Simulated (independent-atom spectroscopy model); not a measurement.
RbSrCO₃F: microprobe k-ratios

Material: RbSrCO₃F, density 3.439 g/cm³ (from a DFT-relaxed cell). Simulated microprobe data: single-scattering Monte Carlo (8000 tracks, Dirac elastic cross sections, Joy-Luo stopping), k-ratios against notional pure-element standards, absorption on the way out, no fluorescence or Coster-Kronig feeding. H to Be give no line. Absorption of lines under 1 keV comes from tables that are poor there, so their k-ratios are uncertain by tens of per cent; lines near an edge of the matrix are ill-defined too.

Input settings:

```yaml
task: "epma"
elements: ["Rb", "Sr", "C", "O", "F"]
counts: [1, 1, 1, 3, 1]
density: 3.439   # g/cm^3
beam_energy: 20.0   # keV
take_off_angle: 40   # deg
```

Beam 20 keV at normal incidence, take-off angle 40°.

```
 line  mass share (%)  k-ratio  k / mass fraction  escaping fraction  mean depth (nm)
Rb Lα            33.9    0.296               0.87               0.66              850
Sr Lα            34.8    0.239               0.69               0.53              840
 C Kα             4.8  0.00664               0.14               0.03              930
 O Kα            19.0   0.0427               0.22               0.10              910
 F Kα             7.5   0.0175               0.23               0.13              900
```

Run: 1.0 s of CPU time on 1 thread of Intel(R) Xeon(R) Processor @ 2.60GHz (shared host), peak memory 0.87 GiB. The time includes the standards where they had not yet been cached.
